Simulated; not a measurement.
Theory: DFT PBE, scalar-relativistic, plane waves, PAW. No spin polarisation.

A search for GaBiSe3 relaxed 28 candidates briefly (structure types from databases with the species swapped, cells proposed by chemical analogy and random cells on Wyckoff sites, of up to 10 atoms) and refined the best few, then tested the leader with random kicks and phonons.

Energies over the elements count from the elements' standard structures at the same level, with no fitted energy shifts.

Task: What did the search find?

Result: Space group Pm (No. 6), monoclinic, a = 6.434 Å, b = 4.090 Å, c = 6.440 Å, β = 101.1°. Around Ga lie 2 Se at 2.38–2.40 Å and 2 Se at 2.56 Å; Bi is surrounded by 1 Se at 2.75 Å and 4 Se at 2.96–2.97 Å; Se on its first site is surrounded by 1 Ga at 2.40 Å and 2 Bi at 2.97 Å; Se on its second site is surrounded by 1 Ga at 2.38 Å and 2 Bi at 2.96 Å; around Se on its third site lie 2 Ga at 2.56 Å and 1 Bi at 2.75 Å. It came from a cell built on the sites of a database cell of KAgCl3 (P1). The next of the refined candidates lies 19 meV/atom higher. Its energy over the elements is −0.447 eV/atom, and it has a gap of 1.20 eV on the mesh. Its phonons show no mode under −5 cm⁻¹ on the q points computed, but dip to 13i cm⁻¹ between them, so its stability is open. With its atoms moved at random it came back. 1 other screened cell within 0.15 eV/atom of the leader went unrefined.

```yaml
crystal:
  lattice:
    - [6.43405, 0.00000, 0.00000]
    - [0.00000, 4.09018, 0.00000]
    - [-1.24339, 0.00000, 6.31864]
  atoms:
    - { symbol: Ga, position: [0.35050, 0.00000, 0.44049] }
    - { symbol: Bi, position: [0.17960, 0.50000, 0.84688] }
    - { symbol: Se, position: [0.00404, 0.00000, 0.52568] }
    - { symbol: Se, position: [0.44644, 0.00000, 0.10155] }
    - { symbol: Se, position: [0.51943, 0.50000, 0.64540] }
```

It is the lowest that this search found, not a proven ground state; larger cells weren't tried, and a mixture of other phases may lie lower. No dispersion correction is applied, so the spacing and binding between layers, chains or molecules are poorly described. Spin–orbit coupling, which can matter for Bi, is left out. Kohn–Sham gaps at this level usually fall short of measured ones. The missing spin–orbit coupling can work the other way here. The reference form of Se is held partly by dispersion forces, which this level lacks. The runs of the search kept here took about 350 CPU minutes on Intel(R) Xeon(R) Processor @ 2.70GHz, a shared host. Some candidate types were left out of the draw beforehand, so a known form may be missing.
